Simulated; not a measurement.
The relaxed structure here is a generated cell of Se: the first start was made by a random draw of sites in a space group, and the end was not matched to a known phase here, so it may be hypothetical. Known forms of Se include space group No. 152.

The end point of a relaxation of Se. All values below come from PBEsol (plane waves to 420 eV, PAW, scalar-relativistic).

```
CELL_PARAMETERS angstrom
     -2.60660     2.60660     2.58987
      2.60660    -2.60660     2.58987
      2.60660     2.60660    -2.58987
ATOMIC_POSITIONS crystal
  Se 0.75000 0.25000 0.50000
  Se 0.00000 0.00000 0.00000
  Se 0.25000 0.75000 0.50000
```

Problem. Determine the symmetry and give the standard cell with its independent sites.

Solution. Space group I4/mmm (No. 139); a = 5.213 Å, b = 5.213 Å, c = 5.180 Å, α = 90.00°, β = 90.00°, γ = 90.00°

| atom | site | symmetry | x | y | z |
|---|---|---|---|---|---|
| Se | 4d | -4m2 | 0.0000 | 0.5000 | 0.2500 |
| Se | 2a | 4/mmm | 0.0000 | 0.0000 | 0.0000 |

Problem. Give the shortest distances between elements (the closest pairs, up to four, under 3.6 Å).

Solution. Se–Se 2.59 Å.

```yaml
volume_per_atom: 23.46 Å³
density: 5.59 g/cm³
band_gap: zero (metallic)
Density of states at the Fermi level: about 0.60 states/eV/atom (0.05 eV Fermi–Dirac broadening, 13×13×13 k-mesh)
```

No spin polarisation in the result.

The run could not lose the symmetry of its start, so the end can be a saddle point.

All atoms sit on sites fixed by symmetry, so only the cell could relax.
